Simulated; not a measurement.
**AcRu in the CrB-type structure**

Level of theory: DFT, PBE, scalar-relativistic, no spin polarisation; plane waves to 600 eV with PAW datasets, 8×8×8 k-mesh, Gaussian smearing of 0.05 eV; PAW files: the program's generated set soft_2.

```yaml
crystal:
  lattice:
    - [2.34102, -5.52215, 0.00000]
    - [2.34102, 5.52215, 0.00000]
    - [0.00000, 0.00000, 4.45443]
  atoms:
    - { symbol: Ac, position: [0.85551, 0.14449, 0.25000] }
    - { symbol: Ac, position: [0.14449, 0.85551, 0.75000] }
    - { symbol: Ru, position: [0.54233, 0.45767, 0.25000] }
    - { symbol: Ru, position: [0.45767, 0.54233, 0.75000] }
```

The cell came from substitution into a structure type; no database entry of this phase was matched, which doesn't show that none exists.

The geometry was relaxed with PBE and stays fixed; the gap of the first row includes a band path, the others are on their meshes. A negative pressure means that the level wants a smaller cell.

```csv
level,k-mesh,gap (eV),P (GPa),f electrons (Löwdin),rough cost (core-min)
PBE,8×8×8,metal,0.0,0.40,–
```

And under PBEsol (8×8×8): gap, pressure?

Gap zero (metallic), pressure -3.5 GPa; cost of the order of 2.8 core-minutes.

What do the gap and the pressure become under LDA (8×8×8)?

Gap zero (metallic), pressure -5.5 GPa; cost about 2.8 core-minutes.

**Reading the ladder.**

The pressures rise from LDA over PBEsol to PBE. The gradient terms favour an uneven density and so weaken the binding; PBEsol's are smaller than PBE's, and LDA has none.

No row holds spin–orbit coupling, which matters for elements this heavy.

Pressures are a third of the stress tensor's trace; costs are rough, on shared cores.
